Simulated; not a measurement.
## GdIrF: competing structures

Computed with DFT PBE, scalar-relativistic, plane waves, PAW. Settings: cutoff 420 eV, Γ-centred meshes spaced at most about 0.3 Å⁻¹, and about 0.25 Å⁻¹ or finer for metals (2π included), Gaussian smearing. Spin is collinear.

The zero of energy is the elements' standard structures at the same level (F₂ as a molecule); no fitted shifts are applied.

These are static total energies at zero pressure. The comparison covers the computed candidates alone. These runs have no spin–orbit coupling, which can matter for Ir. The 4f shell of Gd is treated without a Hubbard U, which places its levels poorly. Another magnetic order may lie lower.

Invented guesses were relaxed alike, and ends that match in structure, energy and magnetic state were merged. ΔE counts from the first row. Coordination counts F atoms around Gd and Ir (those within 1.25 times the shortest such distance or 1.15 times the sum of covalent radii, 1.27 where that leaves under three; a plus sign parts nearer from farther groups; the shortest distance is added where it exceeds 1.18 times the sum of covalent radii). The ends were matched against large subsets of the Crystallography Open Database and the Materials Project, so a missing match doesn't prove that a structure is unreported.

```json
{"#": "1", "reached from": "random cell", "type and space group": "P4/nmm (No. 129)", "atoms": "6", "Å³/atom": "18.5", "coordination": "Gd 4, Ir 2 from 3.7 Å", "ΔE (meV/atom)": "0", "gap on mesh (eV)": "0.00", "moments": "parallel, 6.8 μB", "in databases": "no match"}
{"#": "2", "reached from": "LaMnSi type (P4/nmm)", "type and space group": "P4/nmm (No. 129)", "atoms": "6", "Å³/atom": "17.2", "coordination": "Gd 4, Ir 4+4 from 3.9 Å", "ΔE (meV/atom)": "113", "gap on mesh (eV)": "0.00", "moments": "parallel, 6.8 μB", "in databases": "no match"}
{"#": "3", "reached from": "CeCuSn type (P6_3/mmc)", "type and space group": "P6_3/mmc (No. 194)", "atoms": "6", "Å³/atom": "17.9", "coordination": "Gd 6 from 3.0 Å, Ir 3 from 2.4 Å", "ΔE (meV/atom)": "1225", "gap on mesh (eV)": "0.00", "moments": "parallel, 6.9 μB", "in databases": "no match"}
{"#": "4", "reached from": "random cell", "type and space group": "P4/mmm (No. 123)", "atoms": "3", "Å³/atom": "19.7", "coordination": "Gd 2, Ir 4 from 2.6 Å", "ΔE (meV/atom)": "1418", "gap on mesh (eV)": "0.00", "moments": "parallel, 6.7 μB", "in databases": "no match"}
```

The lowest: Space group P4/nmm (No. 129), tetragonal, a = 3.893 Å, c = 7.305 Å. Gd has 4 F at 2.49 Å, 4 Ir at 2.86 Å, 4 Gd at 3.89 Å and 4 Gd at 4.16 Å; around Ir lie 4 Ir at 2.75 Å and 4 Gd at 2.86 Å; F has 4 Gd at 2.49 Å and 4 F at 2.75 Å. Its energy over the elements is −1.97 eV/atom. It lies below the elements, which doesn't yet make it stable against other compounds or structures. An observed structure of this formula, if there is one, may be missing.

```cif
data_structure
_symmetry_space_group_name_H-M 'P4/nmm:1'
_symmetry_Int_Tables_number 129
_cell_length_a 3.8930
_cell_length_b 3.8930
_cell_length_c 7.3054
_cell_angle_alpha 90.000
_cell_angle_beta 90.000
_cell_angle_gamma 90.000
_cell_volume 110.72
loop_
_atom_site_label
_atom_site_type_symbol
_atom_site_symmetry_multiplicity
_atom_site_Wyckoff_symbol
_atom_site_fract_x
_atom_site_fract_y
_atom_site_fract_z
_atom_site_occupancy
Gd1 Gd 2 c 0.50000 0.00000 0.78697 1
Ir1 Ir 2 b 0.00000 0.00000 0.50000 1
F1 F 2 a 0.00000 0.00000 0.00000 1
```

The second: Space group P4/nmm (No. 129), tetragonal, a = 3.650 Å, c = 7.755 Å. Around Gd lie 4 F at 2.44 Å, 1 Ir at 2.72 Å, 4 Ir at 3.14 Å, 4 Gd at 3.65 Å and 4 Gd at 4.15 Å; Ir is surrounded by 1 Gd at 2.72 Å, 4 Ir at 2.75 Å and 4 Gd at 3.14 Å; F has 4 Gd at 2.44 Å and 4 F at 2.58 Å. Counting F atoms around Gd and Ir, the first has Gd 4, Ir 2 from 3.7 Å and the second has Gd 4, Ir 4+4 from 3.9 Å. Cells relaxed within their symmetry can be saddle points.

```
Gd Ir F
1.0
     3.65047    0.00000    0.00000
     0.00000    3.65047    0.00000
     0.00000    0.00000    7.75515
Gd Ir F
2 2 2
Cartesian
  0.0000 1.8252 1.6262
  1.8252 0.0000 6.1290
  0.0000 1.8252 4.3493
  1.8252 0.0000 3.4059
  0.0000 0.0000 0.0000
  1.8252 1.8252 0.0000
```

Some candidate types were left out of the draw beforehand, so a known form may be missing.
